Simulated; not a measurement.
Ce:
Space group Fm-3m (No. 225); a = b = c = 4.521 Å, α = β = γ = 90.00°

```tsv
atom	site	symmetry	x	y	z
Ce	4a	m-3m	0.0000	0.0000	0.0000
```
(The calculation used a cell of 1 atom; values per cell refer to that cell.)

Relaxed with LDA.

**Question.** Which orbitals make up the states near the Fermi level at the LDA level (PAW)?

**Answer.** Within 0.5 eV of the Fermi level: Ce 4f 82 %, Ce 5d 14 %. Projections are on Löwdin-orthogonalised atomic valence shells; empty p or d shells of many metals are not among them.

**Question.** Tabulate the density of states.

**Answer.** States/eV per cell of 1 atom, in 0.25 eV bins, energy from the Fermi level.

```
E (eV)  total  Ce 4f  Ce 5d  Ce 6s
------  -----  -----  -----  -----
-3.60    0.00   0.00   0.00   0.00
-3.35    0.07   0.00   0.06   0.00
-3.10    0.17   0.00   0.15   0.00
-2.85    0.27   0.01   0.25   0.01
-2.60    0.46   0.02   0.42   0.01
-2.35    0.65   0.05   0.56   0.02
-2.10    0.99   0.09   0.80   0.04
-1.85    1.39   0.16   1.06   0.07
-1.60    2.08   0.32   1.49   0.12
-1.35    2.03   0.44   1.33   0.12
-1.10    1.30   0.36   0.78   0.08
-0.85    1.25   0.45   0.67   0.06
-0.60    2.35   1.12   1.04   0.08
-0.35    1.74   0.95   0.64   0.06
-0.10    1.31   0.82   0.38   0.06
0.15     3.91   3.10   0.58   0.14
0.40     8.35   7.81   0.42   0.05
0.65    11.78  10.91   0.77   0.03
0.90    11.68  10.66   0.78   0.12
1.15    12.15  11.43   0.60   0.06
```

The LDA relaxation kept the symmetry of its start. The workflow began spin-polarised and lost its moments. The volume lies over 15 % below that of the usual cell of this phase: another minimum, or an error of the functional. The 4f shell is in the valence. No Hubbard U is applied. Spin–orbit coupling is left out wherever it is not named.

Potentials: the later of the program's two PAW sets.
